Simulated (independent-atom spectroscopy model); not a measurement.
Calculated: specular X-ray reflectivity by Parratt recursion with Névot-Croce roughness and Henke factors; no beam divergence or background; θ is the grazing angle of incidence, not 2θ. Photon energy 10000 eV (λ = 1.2398 Å).

**Question.** A film of Ru lies on SiC (density 3.21 g/cm³, roughness 0.17 nm). What thickness, density and surface roughness give this curve?

| θ (°) | log₁₀ R |
| --- | --- |
| 0.1 | -0.01 |
| 0.15 | -0.02 |
| 0.2 | -0.03 |
| 0.25 | -0.11 |
| 0.3 | -0.20 |
| 0.35 | -0.33 |
| 0.4 | -0.53 |
| 0.45 | -0.81 |
| 0.5 | -1.19 |
| 0.55 | -1.72 |
| 0.6 | -2.55 |
| 0.65 | -3.22 |
| 0.7 | -2.56 |
| 0.75 | -2.31 |
| 0.8 | -2.26 |
| 0.85 | -2.32 |
| 0.9 | -2.47 |
| 0.95 | -2.71 |
| 1 | -3.08 |
| 1.05 | -3.71 |
| 1.1 | -5.77 |
| 1.15 | -4.11 |
| 1.2 | -3.60 |
| 1.25 | -3.41 |
| 1.3 | -3.35 |
| 1.35 | -3.39 |
| 1.4 | -3.52 |
| 1.45 | -3.73 |
| 1.5 | -4.05 |
| 1.55 | -4.52 |
| 1.6 | -5.00 |
| 1.65 | -4.76 |
| 1.7 | -4.43 |
| 1.75 | -4.25 |
| 1.8 | -4.19 |
| 1.85 | -4.21 |
| 1.9 | -4.30 |
| 1.95 | -4.45 |
| 2 | -4.66 |
| 2.05 | -4.90 |
| 2.1 | -5.07 |
| 2.15 | -5.08 |
| 2.2 | -4.98 |
| 2.25 | -4.90 |
| 2.3 | -4.86 |
| 2.35 | -4.87 |
| 2.4 | -4.93 |
| 2.45 | -5.02 |
| 2.5 | -5.14 |
| 2.55 | -5.26 |

**Answer.** The curve was made with thickness 6.81 nm, density 11.09 g/cm³ and roughness 0.52 nm. In a fit the fringe spacing fixes the thickness, the fringe contrast, and the critical angle where the film's is the higher one, the density, and the decay at high angle the roughness. Three successive clear minima on this grid, from 1.1° to 2.15°, give λ/(2Δsin θ) ≈ 6.8 nm without a refraction correction.
